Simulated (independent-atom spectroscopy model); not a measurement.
Model calculation of the angle-resolved photoelectron peak ratio of a uniform film on a substrate, with effective attenuation lengths from TPP-2M inelastic mean free paths (nominal band gaps) corrected for elastic scattering by the single-scattering albedo, Dirac-Hartree-Slater cross sections, magic-angle geometry in the dipole approximation. Angles are from the surface normal. Film Cu (8.35 g/cm³) on SrTiO₃ (5.12 g/cm³), photon energy 1486.7 eV, peaks Cu 2p3/2 (film) and O 1s (substrate).

Attenuation lengths: 0.773 nm for the film peak in the film, 1.21 nm for the substrate peak in the film and 1.58 nm in the substrate.

Question: The model is R = R∞·[1 − exp(−d/(L_f cos θ))]/exp(−d/(L_s cos θ)), with L_f and L_s the lengths of the film and substrate peaks in the film, and R∞ = 4.378 the ratio of the two bulk signals. How thick is the film?

```
emission angle (°)  film/substrate ratio
                 0                  78.5
                10                  82.1
                20                  94.8
                30                   124
                40                   192
                45                   263
```

Answer: d = 3.5 nm. At normal emission 1 − exp(−d/L_f) = 0.989 and exp(−d/L_s) = 0.0552, which gives R ≈ 78.5.
